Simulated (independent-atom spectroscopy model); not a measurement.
**X-ray reflectivity of Co / Si**

Calculated: specular X-ray reflectivity by Parratt recursion with Névot-Croce roughness and Henke factors; no beam divergence or background; θ is the grazing angle of incidence, not 2θ. Photon energy 8047.8 eV; layers from the top.

```csv
layer,density (g/cm³),thickness (nm),roughness of its top (nm)
Co,7.77,4.54,0.11
Si,2.33,substrate,0.1
```

(θ (°), log₁₀ R): (0.100, -0.04), (0.150, -0.06), (0.200, -0.10), (0.250, -0.34), (0.300, -0.52), (0.350, -0.67), (0.400, -0.82), (0.450, -0.97), (0.500, -1.12), (0.550, -1.28), (0.600, -1.44), (0.650, -1.62), (0.700, -1.80), (0.750, -2.01), (0.800, -2.23), (0.850, -2.49), (0.900, -2.79), (0.950, -3.14), (1.000, -3.53), (1.050, -3.80), (1.100, -3.71), (1.150, -3.50), (1.200, -3.34), (1.250, -3.23), (1.300, -3.17), (1.350, -3.14), (1.400, -3.14), (1.450, -3.16), (1.500, -3.20), (1.550, -3.27), (1.600, -3.35), (1.650, -3.46), (1.700, -3.60), (1.750, -3.76), (1.800, -3.96), (1.850, -4.21), (1.900, -4.52), (1.950, -4.86), (2.000, -5.01), (2.050, -4.83)

The reflectivity stays below one half from 0.25° on. Away from its ends the grid shows 2 minima deeper than 0.02 in log₁₀ R, and log₁₀ R is -4.8 at 2.05°.
